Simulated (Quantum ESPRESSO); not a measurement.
```
CELL_PARAMETERS angstrom
      0.00000     4.22464     4.22464
      4.22464     0.00000     4.22464
      4.22464     4.22464     0.00000
ATOMIC_POSITIONS crystal
  Rb 0.75000 0.75000 0.75000
  Rb 0.25000 0.25000 0.25000
  Na 0.50000 0.50000 0.50000
  Al 0.00000 0.00000 0.00000
  F  0.78110 0.21890 0.21890
  F  0.21890 0.78110 0.78110
  F  0.21890 0.78110 0.21890
  F  0.78110 0.21890 0.78110
  F  0.21890 0.21890 0.78110
  F  0.78110 0.78110 0.21890
```
The geometry is a computed Materials Project entry, not a measured one. It is Rb2NaAlF6 in Fm-3m; whether this form has been observed was not checked. Stability against distortions was not tested.

A lattice sum over point charges, one formal value an element (Rb +1, Na +1, Al +3, F -1), with no Sternheimer factor, costs far less than a self-consistent run. Taken along the main axis of each site's self-consistent tensor, it gives:

| site | V along that axis, point charges (a.u.) |
|---|---|
| F (atoms 5, 6, 7, 8, 9, 10) | 0.119 |

**Question.** How do the values of PBE PAW (JTH datasets; density from pw.x of a modified build of Quantum ESPRESSO, gradients reconstructed from it by a script) compare?

**Answer.** 
```json
[
 {"site": "F", "Vzz, PAW (a.u.)": "0.725", "PAW over point charges": "6.1"}
]
```
  Cores are frozen. Against all-electron runs on small test molecules, this scheme's |Vzz| missed by −6 to +4 % (−29 % in KF) on F.
